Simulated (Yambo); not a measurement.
Absorption of SiO2 (space group P6_3/mmc, No. 194) with and without the electron-hole interaction (Yambo, LDA bands; 6×6×2 mesh, 16 valence and 7 conduction bands, static screening with 107 bands and a 3 Ry block, scissor 3.11 eV, Tamm-Dancoff; field along x). Axes are Cartesian, with cell vectors (Å) (5.23, 0.00, 0.00), (-2.62, 4.53, 0.00), (0.00, 0.00, 8.54).

```csv
E (eV),"Im ε, BSE","Im ε, independent quasiparticles"
6.25,0.02,0.01
6.35,0.02,0.01
6.45,0.03,0.01
6.55,0.03,0.01
6.65,0.03,0.01
6.75,0.03,0.01
6.85,0.04,0.01
6.95,0.04,0.01
7.05,0.04,0.01
7.15,0.05,0.01
7.25,0.05,0.01
7.35,0.05,0.01
7.45,0.06,0.01
7.55,0.07,0.01
7.65,0.08,0.01
7.75,0.09,0.01
7.85,0.10,0.01
7.95,0.12,0.01
8.05,0.14,0.01
8.15,0.17,0.02
8.25,0.22,0.02
8.35,0.29,0.02
8.45,0.38,0.02
8.55,0.48,0.02
8.65,0.65,0.02
8.75,0.98,0.02
8.85,1.49,0.03
8.95,2.35,0.03
9.05,3.52,0.03
9.15,4.09,0.03
9.25,3.41,0.03
9.35,2.35,0.04
9.45,1.59,0.04
9.55,1.24,0.05
9.65,1.31,0.06
9.75,1.71,0.07
9.85,2.03,0.07
9.95,1.88,0.08
10.05,1.73,0.09
10.15,1.42,0.10
10.25,1.39,0.12
10.35,1.40,0.15
10.45,1.40,0.19
10.55,1.21,0.26
10.65,1.14,0.29
10.75,0.91,0.30
10.85,0.79,0.35
10.95,0.69,0.46
11.05,0.67,0.56
11.15,0.67,0.63
11.25,0.60,0.72
11.35,0.59,0.83
11.45,0.54,1.05
11.55,0.56,1.35
11.65,0.54,1.36
11.75,0.58,1.25
11.85,0.73,1.33
11.95,0.85,1.66
```

The scissor comes from a G0W0 run whose convergence isn't established. Broadening 0.15 eV. The band window holds all transitions up to 12.0 eV. Fine structure above the onset can come from the mesh.

Geometry of the Materials Project entry, not relaxed at this level; primitive cell a = b = 5.233 Å, c = 8.540 Å, α = β = 90.00°, γ = 120.00°.

This is not the ordinary phase of the substance.
